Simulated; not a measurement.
Input file for the program:

Input:
```yaml
crystal:
  lattice:
    - [-1.6193973994, 1.6193973994, 2.502895893]
    - [1.6193973994, -1.6193973994, 2.502895893]
    - [1.6193973994, 1.6193973994, -2.502895893]
  atoms:
    - { symbol: In, position: [0.0, 0.0, 0.0] }
kpoints:
  mp_grid: { grid: [18, 18, 18] }
hamiltonian:
  xc: r2scan
  pseudopotentials: { paw: { folder: ./paw }, kind: paw }
scf:
  occupations: { method: gaussian, width: 0.1 }
relax:
  f_tol: 0.01
  max_steps: 60
  cell: { stress_tol: 0.008 }
output: { eigenvalues: true }
```

Output (shortened):

```
Pseudopotential: In, paw, valence charge 13
Functional definition: r2SCAN
Crystal: 1 atoms, lattice volume = 26.255 Å³
Basis set: ecut = 500 eV, 649 PW (Γ), exchange–correlation on 100×100×100 points (64 copies of the dense FFT grid, shifted against one another)
Bands: 11, of which v1, the nominal top of the filled ones, is band 7 counted from 1 (6 counted from 0)
Symmetry: 16 space group operations
Space group: I4/mmm (ITA 139), of the structure as read, at distance tolerance 3.0e-5 Å
k-points: 480 of 5832
iter 1 solved again at ethr=3.77e-4 eV; its pass at ethr=3.10e-3 eV (dr2=4.91e-2 eV) is discarded
SCF iter   1: F=—  HF=-5611.856175 eV  |F-HF|=—  |Δ(HF+E_count)|=         —  Δρ=1.42e-2  dr2=4.91e-2  dr2_τ=1.55e-3  ethr=3.77e-4  ⟨swp⟩=1.0  Hψ=43306  notcnv=0
preconditioner: auto → none
SCF iter   2: F=—  HF=-5611.866454 eV  |F-HF|=—  |Δ(HF+E_count)|=   1.03e-2  Δρ=9.99e-3  dr2=2.13e-2  dr2_τ=3.49e-4  ethr=3.77e-4  ⟨swp⟩=2.1  Hψ=7631  notcnv=0
SCF iter   3: F=—  HF=-5611.880503 eV  |F-HF|=—  |Δ(HF+E_count)|=   1.40e-2  Δρ=1.61e-3  dr2=9.00e-4  dr2_τ=2.68e-5  ethr=1.64e-4  ⟨swp⟩=2.9  Hψ=11166  notcnv=0  defer=145
SCF iter   4: F=—  HF=-5611.881177 eV  |F-HF|=—  |Δ(HF+E_count)|=   6.74e-4  Δρ=4.19e-4  dr2=2.81e-5  dr2_τ=5.80e-7  ethr=6.92e-6  ⟨swp⟩=2.0  Hψ=8236  notcnv=0  defer=145
SCF iter   5: F=—  HF=-5611.881214 eV  |F-HF|=—  |Δ(HF+E_count)|=   3.74e-5  Δρ=6.42e-5  dr2=6.62e-7  dr2_τ=4.21e-8  ethr=2.16e-7  ⟨swp⟩=2.0  Hψ=8252  notcnv=0  defer=145
SCF iter   6: F=-5611.881217 eV  HF=-5611.881216 eV  |F-HF|=7.06e-8  |Δ(HF+E_count)|=   2.62e-6  Δρ=1.15e-5  dr2=3.29e-8  dr2_τ=4.02e-10  ethr=7.69e-10  ⟨swp⟩=7.6  Hψ=28371  notcnv=0
SCF 1 converged in 6 iterations: F = -5611.881217 eV  dr2 = 3.29e-8
relax step   1: F+E_penalty+E_count = -5611.88121656 eV  Δ(F+E_penalty+E_count) = +0.000e0 eV  max|allowed force component| = 0.000e0 eV/Å  Δτ_max = 0.0000 Å  P = -0.075 GPa  Ω = 26.255 Å³  (6 SCF iters, dr2 threshold 1.00e-7 eV, accepted)
Crystal: 1 atoms, lattice volume = 26.209 Å³
Basis set: ecut = 500 eV, 657 PW (Γ), exchange–correlation on 100×100×100 points (64 copies of the dense FFT grid, shifted against one another)
iter 1 solved again at ethr=9.40e-8 eV; its pass at ethr=3.10e-3 eV (dr2=1.22e-5 eV) is discarded
SCF iter   1: F=—  HF=-5611.881200 eV  |F-HF|=—  |Δ(HF+E_count)|=         —  Δρ=2.39e-4  dr2=2.02e-5  dr2_τ=1.16e-4  ethr=9.40e-8  ⟨swp⟩=3.9  Hψ=47374  notcnv=0
preconditioner: auto → none
SCF iter   2: F=—  HF=-5611.881562 eV  |F-HF|=—  |Δ(HF+E_count)|=   3.62e-4  Δρ=8.68e-5  dr2=9.82e-7  dr2_τ=3.96e-8  ethr=9.40e-8  ⟨swp⟩=2.4  Hψ=8625  notcnv=0
SCF iter   3: F=—  HF=-5611.881563 eV  |F-HF|=—  |Δ(HF+E_count)|=   1.19e-6  Δρ=5.06e-5  dr2=3.38e-7  dr2_τ=9.70e-9  ethr=7.69e-10  ⟨swp⟩=6.9  Hψ=29203  notcnv=0
SCF iter   4: F=-5611.881564 eV  HF=-5611.881564 eV  |F-HF|=1.37e-9  |Δ(HF+E_count)|=   5.09e-7  Δρ=2.61e-6  dr2=2.09e-9  dr2_τ=2.17e-11  ethr=7.69e-10  ⟨swp⟩=3.0  Hψ=20263  notcnv=0
SCF 2 converged in 4 iterations: F = -5611.881564 eV  dr2 = 2.09e-9
relax step   2: F+E_penalty+E_count = -5611.88156354 eV  Δ(F+E_penalty+E_count) = -3.470e-4 eV  max|allowed force component| = 0.000e0 eV/Å  Δτ_max = 0.0000 Å  P = -0.005 GPa  Ω = 26.209 Å³  energy of the carried Pulay correction = +2.759e-6 eV  (4 SCF iters, …
Crystal: 1 atoms, lattice volume = 26.249 Å³
iter 1 solved again at ethr=6.05e-7 eV; its pass at ethr=3.10e-3 eV (dr2=7.87e-5 eV) is discarded
SCF iter   1: F=—  HF=-5611.880665 eV  |F-HF|=—  |Δ(HF+E_count)|=         —  Δρ=4.52e-4  dr2=7.40e-5  dr2_τ=3.31e-4  ethr=6.05e-7  ⟨swp⟩=2.9  Hψ=48332  notcnv=0
preconditioner: auto → none
SCF iter   2: F=—  HF=-5611.881687 eV  |F-HF|=—  |Δ(HF+E_count)|=   1.02e-3  Δρ=1.43e-4  dr2=2.81e-6  dr2_τ=1.45e-7  ethr=5.69e-7  ⟨swp⟩=2.0  Hψ=8252  notcnv=0
SCF iter   3: F=—  HF=-5611.881691 eV  |F-HF|=—  |Δ(HF+E_count)|=   4.07e-6  Δρ=8.44e-5  dr2=1.00e-6  dr2_τ=2.74e-8  ethr=2.16e-8  ⟨swp⟩=2.0  Hψ=6019  notcnv=0
SCF iter   4: F=-5611.881693 eV  HF=-5611.881693 eV  |F-HF|=4.13e-9  |Δ(HF+E_count)|=   1.93e-6  Δρ=9.50e-6  dr2=2.28e-8  dr2_τ=4.33e-10  ethr=7.69e-10  ⟨swp⟩=4.3  Hψ=29856  notcnv=0
SCF 3 converged in 4 iterations: F = -5611.881693 eV  dr2 = 2.28e-8
relax step   3: F+E_penalty+E_count = -5611.88169292 eV  Δ(F+E_penalty+E_count) = -1.294e-4 eV  max|allowed force component| = 0.000e0 eV/Å  Δτ_max = 0.0000 Å  P = -0.051 GPa  Ω = 26.249 Å³  energy of the carried Pulay correction = +6.131e-7 eV  (4 SCF iters, …
Crystal: 1 atoms, lattice volume = 26.198 Å³
iter 1 solved again at ethr=2.04e-8 eV; its pass at ethr=3.10e-3 eV (dr2=2.65e-6 eV) is discarded
SCF iter   1: F=—  HF=-5611.881598 eV  |F-HF|=—  |Δ(HF+E_count)|=         —  Δρ=1.10e-4  dr2=4.36e-6  dr2_τ=3.22e-5  ethr=2.04e-8  ⟨swp⟩=3.7  Hψ=47059  notcnv=0
preconditioner: auto → none
SCF iter   2: F=—  HF=-5611.881721 eV  |F-HF|=—  |Δ(HF+E_count)|=   1.23e-4  Δρ=5.11e-5  dr2=3.92e-7  dr2_τ=9.51e-9  ethr=2.04e-8  ⟨swp⟩=2.5  Hψ=8687  notcnv=0
SCF iter   3: F=—  HF=-5611.881721 eV  |F-HF|=—  |Δ(HF+E_count)|=   3.93e-7  Δρ=3.06e-5  dr2=1.46e-7  dr2_τ=2.70e-9  ethr=3.20e-10  ⟨swp⟩=6.9  Hψ=28786  notcnv=0
SCF iter   4: F=-5611.881721 eV  HF=-5611.881721 eV  |F-HF|=4.14e-10  |Δ(HF+E_count)|=   2.13e-7  Δρ=3.42e-6  dr2=3.54e-9  dr2_τ=6.36e-11  ethr=3.20e-10  ⟨swp⟩=3.1  Hψ=20597  notcnv=0
SCF 4 converged in 4 iterations: F = -5611.881721 eV  dr2 = 3.54e-9
relax step   4: F+E_penalty+E_count = -5611.88172129 eV  Δ(F+E_penalty+E_count) = -2.837e-5 eV  max|allowed force component| = 0.000e0 eV/Å  Δτ_max = 0.0000 Å  P = +0.024 GPa  Ω = 26.198 Å³  energy of the carried Pulay correction = +3.479e-6 eV  (4 SCF iters, …
Crystal: 1 atoms, lattice volume = 26.216 Å³
iter 1 solved again at ethr=4.42e-10 eV; its pass at ethr=3.10e-3 eV (dr2=5.74e-8 eV) is discarded
SCF iter   1: F=—  HF=-5611.881714 eV  |F-HF|=—  |Δ(HF+E_count)|=         —  Δρ=1.84e-5  dr2=1.18e-7  dr2_τ=1.78e-6  ethr=4.42e-10  ⟨swp⟩=3.0  Hψ=47372  notcnv=0
preconditioner: auto → none
SCF iter   2: F=—  HF=-5611.881722 eV  |F-HF|=—  |Δ(HF+E_count)|=   7.35e-6  Δρ=1.20e-5  dr2=1.78e-8  dr2_τ=3.18e-10  ethr=4.42e-10  ⟨swp⟩=2.4  Hψ=8680  notcnv=0
SCF iter   3: F=—  HF=-5611.881722 eV  |F-HF|=—  |Δ(HF+E_count)|=   1.33e-8  Δρ=5.50e-6  dr2=4.13e-9  dr2_τ=1.25e-10  ethr=1.37e-10  ⟨swp⟩=2.0  Hψ=5955  notcnv=0
SCF iter   4: F=-5611.881722 eV  HF=-5611.881722 eV  |F-HF|=3.74e-10  |Δ(HF+E_count)|=   3.92e-9  Δρ=2.77e-6  dr2=1.01e-9  dr2_τ=2.83e-11  ethr=1.60e-11  ⟨swp⟩=4.4  Hψ=14632  notcnv=0
SCF 5 converged in 4 iterations: F = -5611.881722 eV  dr2 = 1.01e-9
relax step   5: F+E_penalty+E_count = -5611.88172157 eV  Δ(F+E_penalty+E_count) = -2.718e-7 eV  max|allowed force component| = 0.000e0 eV/Å  Δτ_max = 0.0000 Å  P = -0.005 GPa  Ω = 26.216 Å³  energy of the carried Pulay correction = +2.486e-6 eV  (4 SCF iters, …
Crystal: 1 atoms, lattice volume = 26.216 Å³
iter 1 solved again at ethr=8.91e-9 eV; its pass at ethr=3.10e-3 eV (dr2=1.16e-6 eV) is discarded
SCF iter   1: F=—  HF=-5611.881536 eV  |F-HF|=—  |Δ(HF+E_count)|=         —  Δρ=1.95e-4  dr2=1.81e-7  dr2_τ=1.09e-8  ethr=8.91e-9  ⟨swp⟩=3.3  Hψ=51417  notcnv=0
preconditioner: auto → none
SCF iter   2: F=—  HF=-5611.881671 eV  |F-HF|=—  |Δ(HF+E_count)|=   1.35e-4  Δρ=9.73e-5  dr2=4.35e-8  dr2_τ=4.33e-7  ethr=1.39e-9  ⟨swp⟩=2.0  Hψ=8185  notcnv=0
SCF iter   3: F=—  HF=-5611.881720 eV  |F-HF|=—  |Δ(HF+E_count)|=   4.90e-5  Δρ=4.23e-6  dr2=9.87e-10  dr2_τ=5.32e-10  ethr=3.34e-10  ⟨swp⟩=2.0  Hψ=8423  notcnv=0
SCF iter   4: F=—  HF=-5611.881720 eV  |F-HF|=—  |Δ(HF+E_count)|=   6.91e-8  Δρ=7.53e-7  dr2=1.62e-10  dr2_τ=3.76e-12  ethr=7.59e-12  ⟨swp⟩=2.0  Hψ=8423  notcnv=0
SCF iter   5: F=—  HF=-5611.881720 eV  |F-HF|=—  |Δ(HF+E_count)|=  3.07e-10  Δρ=2.17e-7  dr2=6.77e-12  dr2_τ=1.42e-13  ethr=1.25e-12  ⟨swp⟩=2.0  Hψ=8409  notcnv=0
SCF iter   6: F=—  HF=-5611.881720 eV  |F-HF|=—  |Δ(HF+E_count)|=  1.46e-11  Δρ=4.59e-8  dr2=3.11e-13  dr2_τ=8.78e-15  ethr=5.21e-14 (applied; sched 1.00e-12)  ⟨swp⟩=2.0  Hψ=8415  notcnv=0
SCF iter   7: F=-5611.881720 eV  HF=-5611.881720 eV  |F-HF|=9.09e-13  |Δ(HF+E_count)|=  8.19e-12  Δρ=3.02e-9  dr2=1.69e-15  dr2_τ=7.85e-17  ethr=1.00e-12  ⟨swp⟩=5.0  Hψ=17283  notcnv=0
SCF 6 converged in 7 iterations: F = -5611.881720 eV  dr2 = 1.69e-15
relax step   6: F+E_penalty+E_count = -5611.88172031 eV  Δ(F+E_penalty+E_count) = +1.253e-6 eV  max|allowed force component| = 0.000e0 eV/Å  Δτ_max = 0.0000 Å  P = -0.005 GPa  Ω = 26.216 Å³  stress off target by 6.32e-3 GPa  SCF on the basis re-selected at …
basis re-selected at this cell: Δ(F+E_penalty+E_count) = +1.253e-6 eV, ΔP =  0.000 GPa vs the last step
SCF converged after 7 iterations
Free energy (F): -5611.881720 eV
Harris-Foulkes:  -5611.881720 eV  (|F-HF|=9.09e-13)
Internal energy: -5611.880087 eV  (E = F + TS)
E sigma→0 (E₀):  -5611.880904 eV
Entropy (-TS):   -0.001633 eV (-1.633 meV/atom)
Fermi energy:    10.266203 eV
--- Per-component energies (eV) ---
  E_band       = -30.166087
  E_kinetic    = 216.205966
  E_local      = -1015.178178  (includes V_loc(G=0)·N_el)
  E_nonlocal   = 326.922433
  E_hartree    = 406.816895
  E_xc         = -132.279933
  E_vxc        = -95.819271  (∫ρ·V_xc dr)
  E_paw        = -4232.640891  (= ΣΔE_a)
  E_vpaw       = -282.794571  (= ΣTr[D̂ρ^β])
  E_aug_tail   = -0.000081  (compensation charges beyond the density's cutoff)
  E_vtau       = 6.863825  (kinetic-family band-sum trace: ∫τ·v_τ [+ j·A + Jᵃ·Aᵃ] dr)
  E_ewald      = -1182.691847
  E_core_change = 0.965550  (= ΣΔE_core)
  E_smearing   = -0.001633  (= −TS)
  E_closure    = 0.000000  (closes the sum)
  Σ components = -5611.881720   (vs F -5611.881720, Δ=0.00e0)
  [band-id]    e_kinetic+e_local+e_nonlocal+2·e_hartree+e_vxc+e_vpaw+e_augmentation_tail+e_vtau = -30.166087   (vs E_band -30.166087, Δ=-2.19e-7)
--- Forces (eV/Å), atoms counted from 1 ---
  atom   1  In     0.00000000     0.00000000     0.00000000
  max |Σ_I F_I| component: 0.0 eV/Å
--- Stress (GPa, compression-positive) ---
       -0.006317       0.000000       0.000000
        0.000000      -0.006317       0.000000
        0.000000       0.000000      -0.003594
  P = ⅓ Tr σ = -0.0054 GPa (-0.054 kbar)
--- Band table (eV; the first three rows and the last of 480) ---
  k-point 0: bands = ["-5.1111", "-4.9514", "-4.9514", "-4.9141", "-4.7532", "0.2401", "21.3900", "21.3900", "21.6613", "22.4503", "24.7216"]
  k-point 1: bands = ["-5.0956", "-4.9593", "-4.9441", "-4.9092", "-4.7601", "0.3413", "20.6711", "20.9806", "21.0253", "21.9316", "25.5304"]
  k-point 2: bands = ["-5.0507", "-4.9823", "-4.9231", "-4.8971", "-4.7791", "0.6465", "19.3539", "19.7255", "20.1886", "21.0253", "25.9315"]
  k-point 479: bands = ["-5.2811", "-5.1387", "-4.6613", "-4.6409", "-4.6409", "6.9335", "7.2105", "15.5533", "15.5533", "18.9415", "19.4919"]
--- Relaxed structure (5 steps of the walk, 5 accepted, 1 SCFs on fresh bases) ---
  F+E_penalty+E_count = -5611.88172031 eV   max|allowed force component| = 0.000e0 eV/Å   (the final SCF, on the basis selected at the relaxed cell)
  cell:  # Å, volume = 26.2156 Å³
    - [-1.6106115543081265, 1.6106115543081265, 2.5264972104953167]
    - [1.6106115543081265, -1.6106115543081265, 2.5264972104953167]
    - [1.6106115543081265, 1.6106115543081265, -2.5264972104953167]
  atoms:
    - { symbol: In, position: [0.0, 0.0, 0.0] }
```

Cost: very roughly 80 core-seconds on shared cores.

The r²SCAN relaxation kept the symmetry of its start. Scalar-relativistic: spin–orbit coupling is off unless named, which matters more the heavier the elements.

Potentials: the earlier of the program's two PAW sets. The files were generated under PBE; for other functionals the program regenerates the frozen cores, and for LDA and PBEsol the local potential too.

The program is a plane-wave DFT code.
